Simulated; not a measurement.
## AcAl2 (MoSi2-type structure)

Level of theory: DFT, PBE, scalar-relativistic, no spin polarisation; plane waves to 600 eV with PAW datasets, Γ-centred 14×14×14 mesh, 0.05 eV Gaussian smearing. The datasets are the program's generated set soft_2.

```cif
data_structure
_symmetry_space_group_name_H-M 'I4/mmm'
_symmetry_Int_Tables_number 139
_cell_length_a 3.6146
_cell_length_b 3.6146
_cell_length_c 11.8837
_cell_angle_alpha 90.000
_cell_angle_beta 90.000
_cell_angle_gamma 90.000
_cell_volume 155.26
loop_
_atom_site_label
_atom_site_type_symbol
_atom_site_symmetry_multiplicity
_atom_site_Wyckoff_symbol
_atom_site_fract_x
_atom_site_fract_y
_atom_site_fract_z
_atom_site_occupancy
Ac1 Ac 2 a 0.00000 0.00000 0.00000 1
Al1 Al 4 e 0.00000 0.00000 0.30064 1
```

The structure was built from a prototype; whether the compound forms in it isn't claimed.

Cell and atoms are those of this level's equilibrium.

The run used a cell of 3 atoms; the mesh refers to it.

```yaml
Volume: 25.88 Å³/atom
Bader_charges: Ac 0.97; Al -0.48 e
f_electrons_orthogonalised_atomic_orbitals: Ac 0.43
Formation_energy_from_the_elements_0_K_uncorrected: -0.13 eV/atom
Bulk_modulus_Birch–Murnaghan: 51 GPa
Pressure_derivative_B0′: 3.7
```

Task: Estimate the band gap at this level of theory (PBE).

Result: zero (metallic).

With 27 valence electrons in the calculation's cell and no magnetic order, the bands, two electrons each, can't all be full or empty: band theory demands a metal.

These numbers lack spin–orbit coupling.

Wall times with 3 atoms in the input, where recorded: PBE fixed-volume relaxation (7 runs), 1.9 to 2.6 min each; PBE single point, 3.9 min. They ran on 2 threads (processor not recorded). Launch command: `dft run input.yaml --threads 2 --pin off --max-ram 2662MiB --backend cpu --events-out ev --progress --plain --runs-dir out`. Each time covers all that its run computed. The program was a development build.
